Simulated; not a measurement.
Ag:
```xyz
1
Lattice="2.6849 0.0000 0.0000 0.0000 2.6849 0.0000 0.0000 0.0000 2.6849" Properties=species:S:1:pos:R:3 pbc="T T T"
Ag     0.0000     0.0000     0.0000
```

Relaxed with PBEsol. Special points in fractions of this cell's reciprocal vectors: Γ (0.000, 0.000, 0.000); X (0.000, 0.500, 0.000); M (0.500, 0.500, 0.000); R (0.500, 0.500, 0.500).

Task: List the band energies nearest below the Fermi level at these points for PBEsol (plane waves, PAW).

Result: In eV from the Fermi level; about four levels below (degenerate sets whole) and none above, none deeper than 8.9 eV; … stands for higher levels left out; points with the same levels are listed once.

```csv
k,below,above
Γ,-5.96 -5.96 -2.65 -2.65 -2.65,…
X,-3.73 -3.73 -2.55 -0.69,…
M,-5.11 -3.53 -3.53 -1.80,…
R,-5.37 -5.37 -5.37 -1.74 -1.74,…
```

Space group Pm-3m (simple cubic). A made-up cell: these elements were put on the sites of a structure type; neither database checked (COD, Materials Project) lists it. It is not the phase usual at ambient conditions (space group No. 225). The cell was relaxed with PBEsol under the symmetry of its start. At this level the phase is mechanically unstable. The run is not spin-polarised. Scalar-relativistic: spin–orbit coupling is off unless named, which matters more the heavier the elements.

Potentials: the earlier of the program's two PAW sets. The files were generated under PBE; for other functionals the program regenerates the frozen cores, and for LDA and PBEsol the local potential too.
